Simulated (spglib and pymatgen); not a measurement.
La(PPd)2: a form to analyse

Data:

```
La(PPd)2
1.0
   -2.10604     2.10604     4.96674
    2.10604    -2.10604     4.96674
    2.10604     2.10604    -4.96674
La P Pd
1 2 2
Cartesian
  0.00000   0.00000   0.00000
  0.00000   0.00000   3.84287
  0.00000   0.00000   6.09061
  0.00000   2.10604   2.48337
  2.10604   0.00000   2.48337
```

Problem. Determine the space group and list the independent atoms.

Solution. Tetragonal, point group 4/mmm, Pearson symbol tI10; the primitive cell holds 5 atoms. Sites, in one of the equivalent choices of origin:

Space group I4/mmm (No. 139); a = 4.212 Å, b = 4.212 Å, c = 9.933 Å, α = 90.00°, β = 90.00°, γ = 90.00°

```csv
atom,site,symmetry,x,y,z
La,2a,4/mmm,0.0000,0.0000,0.0000
P,4e,4mm,0.0000,0.0000,0.3869
Pd,4d,-4m2,0.0000,0.5000,0.2500
```

Structure: Materials Project mp-1207202, relaxed with DFT. (spglib and pymatgen; tolerance 0.01 Å.)
